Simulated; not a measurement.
Total density of states per atom from plane-wave PAW r²SCAN, in 0.25 eV bins, energy from the Fermi level:

(E (eV), states/eV/atom): (-5.95, 0.00); (-5.70, 0.04); (-5.45, 0.07); (-5.20, 0.10); (-4.95, 0.12); (-4.70, 0.14); (-4.45, 0.17); (-4.20, 0.19); (-3.95, 0.22); (-3.70, 0.26); (-3.45, 0.31); (-3.20, 0.40); (-2.95, 0.39); (-2.70, 0.38); (-2.45, 0.40); (-2.20, 1.20); (-1.95, 1.63); (-1.70, 1.44); (-1.45, 1.99); (-1.20, 1.09); (-0.95, 1.77); (-0.70, 1.99); (-0.45, 2.35); (-0.20, 2.86); (0.05, 1.47); (0.30, 1.57); (0.55, 1.41); (0.80, 1.76); (1.05, 1.27); (1.30, 0.84); (1.55, 0.25); (1.80, 0.36); (2.05, 1.06); (2.30, 1.45); (2.55, 1.04); (2.80, 0.78); (3.05, 1.13); (3.30, 1.30); (3.55, 0.31); (3.80, 0.34); (4.05, 0.56); (4.30, 0.67); (4.55, 0.74); (4.80, 0.95)

Problem. Which compound is it?
A. FeGe, nearly CsCl type
B. CrAuS2, R-3m (Au on 3a, Cr on 3b, S on 6c)
C. TaRu, L1₀ or tetragonal B2
D. Ta, diamond

Solution. D, Ta, diamond. Within 0.5 eV of the Fermi level: Ta 5d 88 %, Ta 6s 9 %. Projections are on Löwdin-orthogonalised atomic valence shells; empty p or d shells of many metals are not among them.

Space group Fd-3m (diamond). The start of the workflow was typed in or built on a structure type; neither database checked (COD, Materials Project) lists it. It is not the phase usual at ambient conditions (space group No. 229). The r²SCAN relaxation kept the symmetry of its start; its stability against distortions is not shown here. The run is not spin-polarised. Spin–orbit coupling is left out wherever it is not named.

Potentials: the later of the program's two PAW sets.
